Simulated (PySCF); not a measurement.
What different calculations give for C2H6BFO2 (SMILES COB(O)CF)

| quantity | value | level | conditions |
|---|---|---|---|
| highest occupied level | -12.69 eV | HF/def2-TZVP, PySCF | [1] |
| highest occupied level | -10.24 eV | M06-2X/def2-TZVP, PySCF | [2] |
| highest occupied level | -7.11 eV | PBE/def2-TZVP, PySCF | [1] |
| highest occupied level | -7.08 eV | PBE/def2-TZVP, PySCF | [2] |
| orbital gap | 15.82 eV | HF/def2-TZVP, PySCF | [1] |
| orbital gap | 11.50 eV | M06-2X/def2-TZVP, PySCF | [2] |
| orbital gap | 7.07 eV | PBE/def2-TZVP, PySCF | [2] |
| orbital gap | 7.09 eV | PBE/def2-TZVP, PySCF | [1] |

[1] gas phase, geometry r2SCAN-D4/def2-SVP. [2] gas phase, geometry PBE-D3(BJ)/def2-SVP.

Read each number with its level of theory.
